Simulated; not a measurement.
CuRhO₂:
```xyz
4
Lattice="1.5612 0.9013 5.7051 -1.5612 0.9013 5.7051 0.0000 -1.8027 5.7051" Properties=species:S:1:pos:R:3 pbc="T T T"
Rh     0.0000     0.0000     8.5577
Cu     0.0000     0.0000     0.0000
O      0.0000     0.0000     1.8462
O      0.0000     0.0000    15.2692
```

Relaxed with PBE. Special points in fractions of this cell's reciprocal vectors: Γ (0.000, 0.000, 0.000); T (0.500, 0.500, 0.500); H2 (0.817, 0.183, 0.500); H0 (0.500, -0.183, 0.183); L (0.500, 0.000, 0.000); S0 (0.342, -0.342, 0.000); S2 (0.658, 0.000, 0.342); F (0.500, 0.000, 0.500).

Problem. List the band energies nearest the valence-band maximum at these points for plane-wave PAW PBE.

Solution. In eV from the valence-band maximum; about four levels below and three above (degenerate sets whole), none deeper than 8.9 eV; points with the same levels are listed once.

| k | below | above |
|---|---|---|
| Γ | -1.86 -1.86 -1.51 -1.51 -0.68 | 2.05 2.79 2.79 |
| T | -1.68 -1.68 -1.09 -1.09 -0.24 | 2.51 2.51 3.21 |
| H2 | -1.26 -1.25 -0.50 -0.01 | 1.85 1.90 4.54 |
| L | -1.33 -0.85 -0.60 -0.58 | 1.81 2.40 3.16 |
| S0 | -1.29 -1.23 -0.47 -0.02 | 1.82 1.91 4.81 |
| F | -1.32 -0.84 -0.78 -0.24 | 1.61 2.67 2.96 |

Space group R-3m. The workflow started from an entry of the Crystallography Open Database (COD). Whether it is the stable phase at ambient conditions was not checked. Symmetry was held in the PBE relaxation; its stability against distortions is not shown here. The run is not spin-polarised. No Hubbard U is applied. Scalar-relativistic: spin–orbit coupling is off unless named, which matters more the heavier the elements.

Potentials: the later of the program's two PAW sets.
